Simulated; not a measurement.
Relaxing Zr₂Sb

Theory: DFT r2SCAN, scalar-relativistic, plane waves, PAW. Run with 500 eV cutoff, 6×6×10 k-mesh, Gaussian smearing of 0.10 eV, no spin polarisation.

What was changed in Zr2N: N → Sb on all its sites, cell and atoms relaxed.

Command:

```bash
dft run input.yaml --threads 1 --pin off --max-ram 2560MiB --backend cpu --events-out ev --progress --plain --runs-dir out
```

Input:

```yaml
crystal:
  lattice:
    - [6.5083281832, 0.0, 0.0]
    - [0.0, 6.5083281832, 0.0]
    - [0.0, 0.0, 4.0779442878]
  atoms:
    - { symbol: Zr, position: [0.2964201398, 0.2964201398, 0.0] }
    - { symbol: Zr, position: [0.7035798602, 0.7035798602, 0.0] }
    - { symbol: Zr, position: [0.7964201398, 0.2035798602, 0.5] }
    - { symbol: Zr, position: [0.2035798602, 0.7964201398, 0.5] }
    - { symbol: Sb, position: [0.0, 0.0, 0.0] }
    - { symbol: Sb, position: [0.5, 0.5, 0.5] }
basis:
  ecutwfc: 500
kpoints:
  mp_grid: { grid: [6, 6, 10] }
hamiltonian:
  xc: r2scan
scf:
  occupations: { method: gaussian, width: 0.1 }
output:
  forces: true
  stress: true
  eigenvalues: true
relax:
  adjacent_minimum: "off"
  f_tol: 0.01
  max_steps: 60
  cell: { stress_tol: 0.1 }
```

F is the free energy. Steps run on the plane waves of an earlier cell, but the last one, and at times one on the way, on a freshly chosen basis, so a repeated geometry can differ a little in energy.

Steps:

```csv
step,F − F(1) (eV),largest force component (eV/Å),V (Å³/atom),P (GPa)
1,0.0000,0.014,28.789,0.03
2,-0.0002,0.027,28.826,-0.05
3,-0.0005,0.002,28.804,0.00
4,-0.0005,0.002,28.804,0.00
```

Relaxed structure:

```
CELL_PARAMETERS angstrom
6.49886 0.00000 0.00000
0.00000 6.49886 0.00000
0.00000 0.00000 4.09197
ATOMIC_POSITIONS crystal
Zr 0.29697 0.29697 0.00000
Zr 0.70303 0.70303 0.00000
Zr 0.79697 0.20303 0.50000
Zr 0.20303 0.79697 0.50000
Sb 0.00000 0.00000 0.00000
Sb 0.50000 0.50000 0.50000
```

It takes space group P4_2/mnm (No. 136, tetragonal). Conventional cell: a = 6.499 Å, b = 6.499 Å, c = 4.092 Å, α = 90.00°, β = 90.00°, γ = 90.00°. Zr (site symmetry m2m) has 3 Sb at 2.73 to 2.77 Å as nearest neighbours. Sb (site symmetry mmm) has 6 Zr at 2.73 to 2.77 Å as nearest neighbours.

The run converged. Time: 6.8 min on 1 thread of Intel(R) Xeon(R) Processor @ 2.50GHz (Skylake/Cascade Lake), on a shared host, peak memory 1 GiB.